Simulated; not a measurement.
Crystals of one structure type (CsCl type), relaxed and computed with r²SCAN (plane waves, PAW).

```
crystal  a (Å)  ΔH_f (eV/atom)  G_Hill (GPa)  Θ_D (K)  K_Hill (GPa)  B₀ by P(V) fit (GPa)
-------  -----  --------------  ------------  -------  ------------  --------------------
AlCo     2.823           -0.53           124      651           194                   194
AlNi       ___             ___           ___      ___           ___                   ___
AlRu     2.982           -0.72           118      537           221                   221
NiGe     2.936            0.04          11.3      167           151                   151
```

Task: Fill in the missing entries.

Result: 
- AlNi, a (Å): 2.864
- AlNi, ΔH_f (eV/atom): -0.68
- AlNi, G_Hill (GPa): 83.8
- AlNi, Θ_D (K): 544
- AlNi, K_Hill (GPa): 177
- AlNi, B₀ by P(V) fit (GPa): 177

Spin orders computed, not proven ground states: AlCo, CsCl type ferromagnetic. Constructed cells (a structure type filled with these elements, in neither database checked): NiGe, CsCl type. Began spin-polarised and lost the moments: AlNi, CsCl type; NiGe, CsCl type. All cells were relaxed under the symmetry of their starts (and spin orders); stability against distortions was not tested throughout. Rows with no word on spin ran without spin polarisation. Scalar-relativistic: spin–orbit coupling is off unless named, which matters more the heavier the elements.

Potentials: the earlier of the program's two PAW sets.

Formation energies count from the lowest solids of the elements computed at the same level, not from gases.
